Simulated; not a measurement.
Consider the following.

MnO₂:
```
CELL_PARAMETERS angstrom
      0.00000     4.01626     4.01626
      4.01626     0.00000     4.01626
      4.01626     4.01626     0.00000
ATOMIC_POSITIONS crystal
  Mn 0.12500 0.62500 0.12500
  Mn 0.12500 0.12500 0.12500
  Mn 0.62500 0.12500 0.12500
  Mn 0.12500 0.12500 0.62500
  O  0.33269 0.88910 0.88910
  O  0.36090 0.36090 0.91731
  O  0.88910 0.33269 0.88910
  O  0.36090 0.36090 0.36090
  O  0.88910 0.88910 0.88910
  O  0.36090 0.91731 0.36090
  O  0.88910 0.88910 0.33269
  O  0.91731 0.36090 0.36090
```
The run started spin-polarised and ended ferromagnetic.

This is the r²SCAN-relaxed structure.

Q: All from the unnamed program at the r²SCAN level (PAW), unless another level is named. Estimate the smallest direct gap on the standard path.

A: 1.74 eV.

Q: What about the electron effective mass, band 1 of 2 at the edge?

A: 1.0 along [100], 0.96 along [110], 0.90 along [111] (mₑ).

Q: What about the weight of the conduction-edge state by species (Voronoi cells)?

A: Mn 87 %, O 13 %.

Q: Next, the valence-band maximum?

A: on the K–Γ line, 8 % of the way from K.

Space group Fd-3m. The first step of the workflow began from a Materials Project structure, measured or hypothetical; the Crystallography Open Database copy checked does not list it. It is not the phase usual at ambient conditions (space group No. 136). The cell was relaxed with r²SCAN under the symmetry of its start; its stability against distortions is not shown here. Spin order of the final state: ferromagnetic, chosen from 2 collinear starts compared on coarse meshes (ties went to the first, and starts can fall back to one state), not a proven ground state. Other orbital occupations within this spin state were not tried. No Hubbard U is applied.

Potentials: the later of the program's two PAW sets.
